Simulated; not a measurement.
## ZrO2: computed property card

ZrO$_{2}$:
```
CELL_PARAMETERS angstrom
      7.64587     0.00000     0.00000
      0.00000     3.42486     0.00000
      0.00000     0.00000     5.39379
ATOMIC_POSITIONS crystal
  Zr 0.83016 0.25000 0.14321
  Zr 0.16984 0.75000 0.85679
  Zr 0.66984 0.75000 0.64321
  Zr 0.33016 0.25000 0.35679
  O  0.10997 0.25000 0.10888
  O  0.89003 0.75000 0.89112
  O  0.39003 0.75000 0.60888
  O  0.60997 0.25000 0.39112
  O  0.35725 0.75000 0.13058
  O  0.64275 0.25000 0.86942
  O  0.14275 0.25000 0.63058
  O  0.85725 0.75000 0.36942
```

Space group Pnma (No. 62); conventional cell a = 7.6459 Å, b = 3.4249 Å, c = 5.3938 Å, α = β = γ = 90.00°.

Method: PBEsol in a plane-wave PAW code. Structure relaxed to zero pressure with the same functional. Other levels are named where they apply.

**Cell and energy**

```
Property                                                      Result
-----------------------------------------------------  -------------
Volume per atom                                             11.77 Å³
Density                                                   5.79 g/cm³
Formation energy from the elements (no fitted shifts)  -3.45 eV/atom
```

**Electronic structure**

```
Property                                                                                                                                             Result
------------------------------------------------  ---------------------------------------------------------------------------------------------------------
Band gap                                                                                                                                 4.14 eV (indirect)
Valence-band maximum                              on the Y–Γ line, 23 % of the way from Y (k = -0.005, 0.385, 0.000 in fractions of the reciprocal vectors)
Conduction-band minimum                                                                                                                                at Γ
Smallest direct gap on the standard path                                                                                                            4.31 eV
Electron effective mass                                                                                                 1.1, 1.5, 3.5 mₑ (principal values)
Electron effective mass with spin–orbit coupling                                                                        1.1, 1.5, 3.5 mₑ (principal values)
HSE06 gap on the PBEsol cell                                                                                                                        5.86 eV
Gap with spin–orbit coupling                                                                                                                        4.14 eV
```

**Mechanics**

```
Item                                 Result
----------------------------------  -------
Bulk modulus (Birch–Murnaghan fit)  163 GPa
Pressure derivative B′                  4.6
```

The first step of the workflow began from a Materials Project structure, measured or hypothetical; the Crystallography Open Database copy checked does not list it. It is not the phase usual at ambient conditions (space group No. 14). Symmetry was held in the PBEsol relaxation; whether a distortion lowers the energy is not shown. The run is not spin-polarised. The references are the lowest solids computed at this level, not always the standard phases (solids in place of the gases). Spin–orbit coupling is left out wherever it is not named.

Potentials: the later of the program's two PAW sets.
